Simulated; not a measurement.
**rocksalt-structured RaSe**

Level of theory: DFT, PBE with spin–orbit coupling, two-component spinors; plane waves to 600 eV with PAW datasets, Γ-centred 6×6×6 mesh, 0.05 eV Gaussian smearing. The datasets are the program's generated set soft_2.

```cif
data_structure
_symmetry_space_group_name_H-M 'P 1'
_symmetry_Int_Tables_number 1
_cell_length_a 4.8488
_cell_length_b 4.8488
_cell_length_c 4.8488
_cell_angle_alpha 60.000
_cell_angle_beta 60.000
_cell_angle_gamma 60.000
_cell_volume 80.61
loop_
_atom_site_label
_atom_site_type_symbol
_atom_site_fract_x
_atom_site_fract_y
_atom_site_fract_z
_atom_site_occupancy
Ra1 Ra 0.50000 0.50000 0.50000 1
Se1 Se 0.00000 0.00000 0.00000 1
```

The structure was built from a prototype; whether the compound forms in it isn't claimed.

At this volume the pressure is -0.10 GPa.

```
Space group                    : Fm-3m (No. 225)
Volume                         : 40.30 Å³/atom
Magnetic state                 : non-magnetic
Site spin moments              : none
Bulk modulus (Birch–Murnaghan) : 33 GPa
Pressure derivative B0′        : 4.6
```

Q: Estimate the band gap at this level of theory (PBE+SOC).

A: 2.08 eV.

Formal charges Ra²⁺, Se²⁻ balance and leave closed shells on every ion, so a band insulator is expected, and the gap is 2.08 eV.

Kohn–Sham gaps of semilocal functionals lie under measured ones, often by a third or more.

Run times: 6 of the runs behind this (inputs of 2 atoms) took 17 to 54 s of wall time each (median 22 s), on 4 threads (processor not recorded). The program was a development build.
